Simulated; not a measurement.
AlN:
```
AlN
1.0
    0.00000     2.18252     2.18252
    2.18252     0.00000     2.18252
    2.18252     2.18252     0.00000
Al N
1 1
Direct
  0.00000   0.00000   0.00000
  0.25000   0.25000   0.25000
```

Relaxed with HSE06.

Question: Give charges and volumes of the independent atoms from Bader basins, plane-wave PAW HSE06.

Answer: 

```tsv
atom	Bader charge (e)	Bader volume (Å³)
Al1	+2.47	3.8
N2	-2.47	17.0
```

Space group F-43m (zinc blende). The cell was relaxed with HSE06 under the symmetry of its start.

Potentials: the earlier of the program's two PAW sets. The files were generated under PBE; for other functionals the program regenerates the frozen cores, and for LDA and PBEsol the local potential too.
